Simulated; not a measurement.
# A decomposition energy, worked out: Cs2Ba2H

Level of theory: DFT PBE, scalar-relativistic, plane waves, PAW. Settings: cutoff 420 eV, Γ-centred meshes spaced at most about 0.3 Å⁻¹, and about 0.25 Å⁻¹ or finer for metals (2π included), Gaussian smearing. No spin polarisation.

Energies over the elements count from the elements' standard structures at the same level (H₂ as a molecule), with no fitted energy shifts.

These are static total energies at zero pressure. With hydrogen, zero-point motion can shift formation energies by some tens of meV/atom.

A trial structure of Cs2Ba2H (reached from: random cell; relaxed: space group P6/mmm (No. 191), a = 8.055 Å, c = 9.590 Å) has a formation energy of 0.351 eV/atom. At its composition the lowest mixture among the elements and 2 reference phases computed alike (others may be missing) consists of these:

```json
{"phase": "Cs (solid)", "source": "element", "ΔE_f (eV/atom)": "-0.003"}
{"phase": "Ba (solid)", "source": "element", "ΔE_f (eV/atom)": "-0.001"}
{"phase": "BaH2 (Pnma)", "source": "Materials Project", "ΔE_f (eV/atom)": "-0.511"}
```

The lowest database cells of Cs (-0.003) and Ba (-0.001) lie slightly below the reference, hence the non-zero entries.

Task: Write the balanced decomposition and find its energy per atom, per formula unit and per mole of formula units.

Result: Balancing Cs, Ba and H gives 2 Cs2Ba2H → 4 Cs + 3 Ba + BaH2. The left side holds 10 atoms, and the products take 4/10 (Cs), 3/10 (Ba) and 3/10 (BaH2) of them. The mixture therefore lies at 4/10 × (-0.003) + 3/10 × (-0.001) + 3/10 × (-0.511) = -0.155 eV/atom. The reaction energy is -0.155 − (0.351) = -0.506 eV/atom. Times 5 atoms that is -2.530 eV per Cs2Ba2H, and times 96.485 it is -244 kJ per mole of Cs2Ba2H. Decomposition is downhill, so the trial structure is unstable against this mixture.
